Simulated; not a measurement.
Crystals of one structure type (CsCl type) and one family of elements, relaxed and computed with PBE (plane waves, PAW).

```
crystal  V (Å³/atom)  B₀ by P(V) fit (GPa)
-------  -----------  --------------------
AlN             8.92                   190
GaN            10.31                   148
AlP            15.17                  90.5
GaP            16.65                  70.6
InP            20.50                  63.9
InAs           22.82                  56.7
GaSb           23.62                     ?
```

Problem. Fit a straight line to ln B₀ against ln V and predict the withheld value.

Solution. Least squares on the 6 shown rows: ln B₀ = -1.29 × ln V + (8.017), with a scatter of 6 %. For GaSb this gives 51.3. The run itself gave 47.1, so the line overshoots by more than its scatter.

Constructed cells (a structure type filled with these elements, in neither database checked): AlN, CsCl type; GaN, CsCl type; GaP, CsCl type; InP, CsCl type; InAs, CsCl type; GaSb, CsCl type. Typed or built starts, not in the databases checked: AlP, CsCl type. Not the usual ambient phase: AlN, CsCl type; AlP, CsCl type; GaN, CsCl type; AlP, CsCl type; GaP, CsCl type; InP, CsCl type; InAs, CsCl type; GaSb, CsCl type. All cells were relaxed under the symmetry of their starts (and spin orders); stability against distortions was not tested throughout. Scalar-relativistic: spin–orbit coupling is off unless named, which matters more the heavier the elements.

Potentials: the earlier of the program's two PAW sets.
